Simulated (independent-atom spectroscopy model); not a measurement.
**X-ray reflectivity of Sn / SiO₂**

Model calculation of the specular X-ray reflectivity by Parratt recursion with Névot-Croce roughness and Henke factors; no beam divergence or background; θ is the grazing angle of incidence, not 2θ. Photon energy 17479.3 eV; layers from the top.

| layer | density (g/cm³) | thickness (nm) | roughness of its top (nm) |
| --- | --- | --- | --- |
| Sn | 6.57 | 2.15 | 0.72 |
| SiO₂ | 2.2 | substrate | 0.54 |

(θ (°), log₁₀ R): (0.100, -0.19), (0.150, -1.18), (0.200, -1.58), (0.250, -1.89), (0.300, -2.16), (0.350, -2.41), (0.400, -2.67), (0.450, -2.92), (0.500, -3.19), (0.550, -3.47), (0.600, -3.76), (0.650, -4.08), (0.700, -4.43), (0.750, -4.82), (0.800, -5.26), (0.850, -5.77), (0.900, -6.32), (0.950, -6.70), (1.000, -6.70), (1.050, -6.64), (1.100, -6.65), (1.150, -6.72), (1.200, -6.85), (1.250, -7.01), (1.300, -7.20), (1.350, -7.41), (1.400, -7.65), (1.450, -7.90), (1.500, -8.17), (1.550, -8.45), (1.600, -8.73)

The reflectivity stays below one half from 0.15° on. Away from its ends the grid shows 1 minimum deeper than 0.02 in log₁₀ R, and log₁₀ R is -8.7 at 1.6°.
